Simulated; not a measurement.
Ga₂Pt (fluorite or antifluorite type), relaxed and computed with several functionals (plane waves, PAW).

| functional | a (Å) | ΔH_f (eV/atom) |
|---|---|---|
| LDA | 5.868 | -0.59 |
| r²SCAN | 5.933 | -0.63 |
| PBEsol | ___ | ___ |

Question: Complete the blanks.

Answer: 
- PBEsol, a (Å): 5.919
- PBEsol, ΔH_f (eV/atom): -0.58

Standing as an ambient phase not checked: Ga2Pt, fluorite or antifluorite type. All cells were relaxed under the symmetry of their starts (and spin orders); stability against distortions was not tested throughout. Rows with no word on spin ran without spin polarisation. Scalar-relativistic: spin–orbit coupling is off unless named, which matters more the heavier the elements.

Potentials: the later of the program's two PAW sets.

The program is a plane-wave DFT code.

Formation energies count from the lowest solids of the elements computed at the same level, not from gases.
